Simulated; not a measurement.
The calculation used DFT PBE, scalar-relativistic, plane waves, PAW. All cells share a 420 eV cutoff and Γ-centred k meshes spaced about 0.3 Å⁻¹ or finer (0.25 for metals, 2π included). No spin polarisation in the final relaxations.

All energies are static (0 K, no zero-point motion). All come from trial cells, and lower structures may exist.

Task: Which of these relaxed structures of CsH is the lowest in energy?
1. Space group Cmcm (No. 63), orthorhombic, a = 4.101 Å, b = 12.232 Å, c = 4.949 Å. Cs is surrounded by 5 H at 3.14–3.21 Å and 2 H at 3.61 Å; H has 5 Cs at 3.14–3.21 Å.
2. Space group Fm-3m (No. 225), cubic, a = 6.447 Å. Cs has 6 H at 3.22 Å; H is surrounded by 6 Cs at 3.22 Å.
3. Space group P6_3/mmc (No. 194), hexagonal, a = 5.336 Å, c = 6.415 Å. Around Cs lie 5 H at 3.08–3.21 Å; H has 5 Cs at 3.08–3.21 Å.

Result: 2. It has the rock salt type, space group Fm-3m (No. 225); the next, 3, with space group P6_3/mmc (No. 194), lies 22 meV/atom higher. Counting H atoms around Cs (those within 1.25 times the shortest such distance or 1.15 times the sum of covalent radii), the lowest has Cs 6 and the next has Cs 5.

With hydrogen, zero-point motion can shift such differences by 10 meV/atom or more. With atoms moved at random, Fm-3m and P6_3/mmc came back. Without a clear test, and held by symmetry: Cmcm. The Fm-3m cell has the structure into which a cell as deposited in COD relaxes. Some types were kept out of the candidates beforehand, so the set may lack a known form.

Timing: 8 of the runs behind this (PBE cell relaxation; inputs of 2 to 6 atoms) took 3 to 56 s of wall time each (median 9.9 s), on one thread of Arm Neoverse V1. Launch command: `dft run input.yaml --threads 1 --pin off --max-ram 2560MiB --backend cpu --events-out ev --progress --plain --runs-dir out`. The hosts were shared with other jobs. The program was a development build.
